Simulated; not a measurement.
The relaxed structure here is a generated cell of Mg: the first start was made by placing the elements on the sites of a structure type, and the end was not matched to a known phase here, so it may be hypothetical. Known forms of Mg include space group No. 194.

One stationary structure of Mg. All values below come from PBEsol (plane waves to 420 eV, PAW, scalar-relativistic).

```
CELL_PARAMETERS angstrom
      5.06465     0.00000     0.00000
     -2.53233     4.38612     0.00000
      0.00000     0.00000     3.07888
ATOMIC_POSITIONS crystal
  Mg 0.00000 0.00000 0.00000
  Mg 0.33333 0.66667 0.50000
  Mg 0.66667 0.33333 0.50000
```

### Question
Determine the symmetry and give the standard cell with its independent sites.

### Answer
Space group P6/mmm (No. 191); a = 5.065 Å, b = 5.065 Å, c = 3.079 Å, α = 90.00°, β = 90.00°, γ = 120.00°

```csv
atom,site,symmetry,x,y,z
Mg,1a,6/mmm,0.0000,0.0000,0.0000
Mg,2d,-6m2,0.3333,0.6667,0.5000
```

### Question
Give the shortest distances between elements (the closest pairs, up to four, under 3.6 Å).

### Answer
Mg–Mg 2.92 Å.

The volume per atom is 22.80 Å³ and the band gap is no gap (metallic). The density of states at the Fermi level is about 0.38 states/eV/atom (0.05 eV Fermi–Dirac broadening, 11×11×15 k-mesh).

No spin polarisation in the result.

The run could not lose the symmetry of its start: the end is stationary, and may be a saddle point rather than a minimum.

All atoms sit on sites fixed by symmetry, so only the cell could relax.
